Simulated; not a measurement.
With the unnamed program at the PBEsol level (PAW), CuCl in the wurtzite structure (P6_3mc) relaxes to a = 3.717 Å, c = 6.181 Å. Cu has 4 nearest neighbours from 2.27 Å (tetrahedral); Cl has 4 nearest neighbours from 2.27 Å (tetrahedral). Against the elements it lies at -0.36 eV/atom, with no fitted shifts.

It is gapped at this level: 0.60 eV (direct). The valence maximum lies at Γ and the conduction minimum at Γ. The screened hybrid HSE06 puts the gap at 2.51 eV. Electrons at the band edge weigh 0.19, 0.22, 0.22 mₑ (principal values).

An equation-of-state fit gives a bulk modulus of 61.0 GPa. The relaxed-ion elastic constants in GPa are C11 = 73.9, C12 = 53.9, C13 = 52.7, C33 = 95.9, C44 = 10.4. The elastic constants imply a Debye temperature near 205 K. Without the LO–TO term the highest mode at Γ lies at 33.9 meV.

The workflow started from an entry of the Crystallography Open Database (COD), which files this formula under 2 space groups. It is not the phase usual at ambient conditions (space group No. 216). Symmetry was held in the PBEsol relaxation; its stability against distortions is not shown here. No spin polarisation was allowed. The references are the lowest solids computed at this level, not always the standard phases (solids in place of the gases).

Potentials: the later of the program's two PAW sets.
